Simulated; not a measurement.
An input:

Input:
```yaml
crystal:
  lattice:
    - [-1.2620641109, 1.2620641109, 4.3130338832]
    - [1.2620641109, -1.2620641109, 4.3130338832]
    - [1.2620641109, 1.2620641109, -4.3130338832]
  atoms:
    - { symbol: C, position: [0.4139428799, 0.4139428799, 0.0] }
    - { symbol: C, position: [0.1639428799, 0.6639428799, 0.5] }
    - { symbol: C, position: [0.3360571201, 0.8360571201, 0.5] }
    - { symbol: C, position: [0.5860571201, 0.5860571201, 0.0] }
kpoints:
  mp_grid: { grid: [23, 23, 23] }
  band_path:
    path:
      - [[0.0, 0.0, 0.0], [0.0, 0.0, 0.5], [0.25, 0.25, 0.25], [0.0, 0.5, 0.0], [0.0, 0.0, 0.0], [0.5, 0.5, -0.5], [0.271406078, 0.728593922, -0.271406078]]  # Γ-X-P-N-Γ-M-S
      - [[-0.271406078, 0.271406078, 0.271406078], [0.0, 0.0, 0.0]]  # S_0-Γ
      - [[0.0, 0.0, 0.5], [-0.0428121559, 0.0428121559, 0.5]]  # X-R
      - [[0.5, 0.5, -0.0428121559], [0.5, 0.5, -0.5]]  # G-M
    npoints: 12
basis: { xc_grid: 2 }
hamiltonian:
  xc: pbesol
  pseudopotentials: { kind: paw }
scf:
  n_extra_bands: 8
  convergence: { dr2_threshold: 0.0000000001 }
  occupations: { method: gaussian, width: 0.05 }
checkpoint: { write: metal.run }
output:
  forces: true
  stress: true
  eigenvalues: true
  cutoff_correction: 700 eV
  dos:
    e_range: [-15.0, 12.0]
    de: 0.05
    nscf_kmesh: { grid: [34, 34, 34] }
    projected: { site_lists: { cell: [C] } }
```

How many symmetry operations and irreducible k-points will the run report?

16 operations, 936 of 12167 k-points.

With a cutoff of 420 eV, how many plane waves at Γ?

543.

It took very roughly 70 core-seconds on shared server cores.

Space group I4_1/amd. The start of the workflow was typed in or built on a structure type; the Crystallography Open Database files this formula in space group No. 141, but the cells were not matched. It is not the phase usual at ambient conditions (space group No. 194, 227). The PBEsol relaxation kept the symmetry of its start; of distortions, only those at the zone centre were tested.

Potentials: the later of the program's two PAW sets.

The program is a plane-wave DFT code.
